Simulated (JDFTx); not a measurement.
ZrH2(110) slab cut from bulk ZrH2 (space group I4/mmm, indices of the conventional cell, lattice of the Materials Project entry mp-24286, not re-optimised): 11 atoms in 7 planes, a 1x1 cell of 11.01 Å² (|a| = 3.331, |b| = 3.331 Å), 7.5 Å between the outermost planes, H outermost, slab composition Zr3H8, cell height 23.5 Å, 6×6×1 k mesh, Fermi smearing 0.01 Ha, no spin polarisation. Whether this polymorph is the ambient one wasn't checked. Neither spin polarisation nor a larger cell was tried.

Method: PBE, GBRV ultrasoft potentials, plane waves to 20/100 Ha, in JDFTx (a modified build). Vacuum. The outer atoms relax from bulk positions, keeping the cell's symmetry; the lattice is not PBE's own optimum in this code, and that strain can shift the moves by a few hundredths of an ångström. Input:

```
lattice \
  6.2941512056 -0.7651243509 0.0000000000 \
  0.0000000000 6.2474734208 0.0000000000 \
  0.0000000000 0.0000000000 44.4085639287
coords-type Lattice
ion H 0.5000000000 0.0000000000 -0.1592055430 1
ion H -0.0000000000 0.5000000000 -0.1592055430 1
ion H -0.0000000000 0.5000000000 -0.0530685140 0
ion H 0.5000000000 0.0000000000 -0.0530685140 0
ion H 0.5000000000 0.0000000000 0.0530685140 0
ion H -0.0000000000 0.5000000000 0.0530685140 0
ion H -0.0000000000 0.5000000000 0.1592055430 1
ion H 0.5000000000 0.0000000000 0.1592055430 1
ion Zr 0.5000000000 0.5000000000 -0.1061370290 0
ion Zr 0.0000000000 0.0000000000 0.0000000000 0
ion Zr 0.5000000000 0.5000000000 0.1061370290 0
ion-species pseudo/h_pbe_v1.4.upf
ion-species pseudo/zr_pbe_v1.upf
elec-cutoff 20 100
elec-ex-corr gga-PBE
coulomb-interaction Slab 001
coulomb-truncation-embed 0 0 0
kpoint-folding 6 6 1
elec-smearing Fermi 0.01
lcao-params 10
elec-n-bands 37
electronic-scf nIterations 100 energyDiffThreshold 1e-07
ionic-minimize nIterations 10 energyDiffThreshold 1e-5 knormThreshold 4e-4
dump-name vac.$VAR
dump End State Ecomponents EigStats BandEigs Forces ElecDensity IonicPositions Fillings Kpoints Dtot
```

**Question.** How far do the free atoms of the upper face move along the normal, and how much energy is released?

**Answer.** H (atom 7) -0.21 Å, H (atom 8) -0.21 Å (positive: outward). The free energy falls by 0.356 eV per cell, 259 mJ/m².
